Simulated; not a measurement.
Starting cell, PbS (rock salt):

```xyz
4
Lattice="0.0000 5.8457 5.8457 2.9228 0.0000 2.9228 2.9228 2.9228 0.0000" Properties=species:S:1:pos:R:3 pbc="T T T"
Pb     0.0000     0.0000     0.0000
Pb     2.9228     5.8457     2.9228
S      2.9228     2.9228     2.9228
S      2.9228     5.8457     5.8457
```

A phonon eigenvector at L = (0.5, 0.0, 0.0) is frozen into this cell: atom i moves by Q times the vector below, so Q is the largest atomic displacement, in Å. The cell is held. (q is in reciprocal vectors of the primitive cell; the cell shown is doubled to hold the pattern.)

| atom | x | y | z |
|---|---|---|---|
| S3 | -0.577 | 0.577 | 0.577 |
| S4 | 0.577 | -0.577 | -0.577 |

Atoms not listed stay in place.

These are LDA (plane waves to 420 eV, PAW, scalar-relativistic) values and carry that method's errors. k mesh 7×14×14 (Γ-centred), Fermi-Dirac smearing 0.05 eV. PbS was relaxed with its symmetry unable to fall. Spin-orbit coupling is left out, though Pb is heavy. The relaxation of PbS began in Pnma and ended in this group.

At one point of the scan the forces (eV/Å) are:

| atom | Fx | Fy | Fz |
|---|---|---|---|
| Pb1 | 0.000 | 0.000 | 0.000 |
| Pb2 | 0.000 | 0.000 | 0.000 |
| S3 | 0.684 | -0.684 | -0.684 |
| S4 | -0.684 | 0.684 | 0.684 |

Q: Which point is it?
A. Q = 0.180 Å
B. Q = 0.090 Å
C. Q = 0.060 Å
D. Q = 0.150 Å

A: A, Q = 0.180 Å

(A displaced cell: forces are minus the slopes of the energy, force constants its curvatures, and phonons follow from these.)
